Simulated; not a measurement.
SiO$_{2}$:
```xyz
9
Lattice="4.8665 0.0000 0.0000 -2.4333 4.2145 0.0000 0.0000 0.0000 5.3657" Properties=species:S:1:pos:R:3 pbc="T T T"
O      1.3294     1.1631     1.1862
O      3.1945     0.5698     2.9748
O      2.7758     2.4816     4.7634
O      0.3426     1.7329     4.1795
O     -1.1038     3.0514     2.3909
O      0.7612     3.6448     0.6024
Si     2.2620     0.0000     1.7886
Si    -1.1310     1.9590     3.5771
Si     1.3022     2.2556     0.0000
```

x, y and z are the axes in which the lattice vectors are written.

Task: Give the high-frequency dielectric tensor and the Born effective charge tensors of the independent atoms from DFPT, LDA (plane waves, PAW).

Result: 
ε∞:
```
2.52  0.00  0.00
0.00  2.52  0.00
0.00  0.00  2.56
```
Z* of atom 1 (O), rows: field, columns: displacement, in e:
```
-1.31   0.50  -0.31
 0.45  -2.01   0.70
-0.25   0.74  -1.72
```
Z* of atom 7 (Si), rows: field, columns: displacement, in e:
```
 3.00   0.00   0.00
 0.00   3.64   0.32
 0.00  -0.28   3.45
```

Space group P3_121. The cell was relaxed with LDA under the symmetry of its start; phonons on a q-mesh show no instability.

Potentials: the later of the program's two PAW sets.
